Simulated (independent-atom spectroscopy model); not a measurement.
## Ion backscattering of EuBi₂IO₄

Material: EuBi₂IO₄, density 8.529 g/cm³ (from a cell in the Crystallography Open Database). Simulated ion backscattering from a thin film (Rutherford cross sections with L'Ecuyer screening, mean atomic weights, no energy loss or resonances); ideal resolution, and atoms about as light as the ion give no peak.

Input settings:

```yaml
task: "rbs"
elements: ["Eu", "Bi", "I", "O"]
counts: [1, 2, 1, 4]
density: 8.529   # g/cm^3
ion: "He"
ion_energy: 2.0   # MeV
scattering_angle: 170   # deg
```

Conditions: 2 MeV ⁴He ions, scattering angle 170°.

| energy (keV) | assignment | relative intensity | kinematic factor | cross section (b/sr) |
| --- | --- | --- | --- | --- |
| 725 | O | 1.7 | 0.3625 | 0.0741 |
| 1765 | I | 20.5 | 0.8823 | 3.65 |
| 1801 | Eu | 28.9 | 0.9007 | 5.15 |
| 1854 | Bi | 100.0 | 0.9268 | 8.89 |
